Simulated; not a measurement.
**Question.** Each is relaxed and computed with PBEsol in a plane-wave PAW code. Which is the only one with a gap?
(A) InGaAs2, R3m (In on 3a, Ga on 3a, As on 3a, As on 3a)
(B) MgNi3C, anti-perovskite
(C) MgCdTe2, R3m (Mg on 3a, Cd on 3a, Te on 3a, Te on 3a)
(D) Cd3As2, Pn-3m (Cd on 6d, As on 4b)

**Answer.** C, MgCdTe2, R3m (Mg on 3a, Cd on 3a, Te on 3a, Te on 3a). MgCdTe2: gap 1.28 eV (direct); MgNi3C: metal; Cd3As2: metal; InGaAs2: metal (in PBEsol, which underestimates gaps and can close small ones; real InGaAs alloys are semiconductors). Standing as an ambient phase not checked: MgCdTe2, R3m (Mg on 3a, Cd on 3a, Te on 3a, Te on 3a); MgNi3C, anti-perovskite; Cd3As2, Pn-3m (Cd on 6d, As on 4b); InGaAs2, R3m (In on 3a, Ga on 3a, As on 3a, As on 3a). Began spin-polarised and lost the moments: MgNi3C, anti-perovskite. Perhaps ordered models of mixed-site phases: MgCdTe2, R3m (Mg on 3a, Cd on 3a, Te on 3a, Te on 3a); InGaAs2, R3m (In on 3a, Ga on 3a, As on 3a, As on 3a). All cells were relaxed under the symmetry of their starts (and spin orders); stability against distortions was not tested throughout. Scalar-relativistic: spin–orbit coupling is off unless named, which matters more the heavier the elements.

Potentials: the later of the program's two PAW sets.
